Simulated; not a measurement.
Formation energies at 0 K from DFT-PBE with PAW potentials, against the elements in the same set-up, with no fitted corrections:

```
phase                             ΔH_f (eV/atom)
--------------------------------  --------------
Ba2Hg, MoSi2 or CaC2 type                 -0.387
BaHg2, Imma (Ba on 4e, Hg on 8h)          -0.518
```

### Question
Is BaHg, CsCl type stable against these phases and the elements? Estimate its formation energy too.

### Answer
Its ΔH_f is -0.542 eV/atom. The lowest competing mixture is 0.50 Ba2Hg + 0.50 BaHg2 (fractions of atoms) at -0.453 eV/atom, so it lies 89 meV/atom below it and is stable within this set. The full set behind this holds at least three quarters of the ordered compounds of these elements in the selection from the Crystallography Open Database that was checked; others could change the result.

Standing as an ambient phase not checked: BaHg, CsCl type; Ba2Hg, MoSi2 or CaC2 type; BaHg2, Imma (Ba on 4e, Hg on 8h). All cells were relaxed under the symmetry of their starts (and spin orders); stability against distortions was not tested throughout. Scalar-relativistic: spin–orbit coupling is off unless named, which matters more the heavier the elements.

Potentials: the later of the program's two PAW sets.

Formation energies count from the lowest solids of the elements computed at the same level, not from gases.
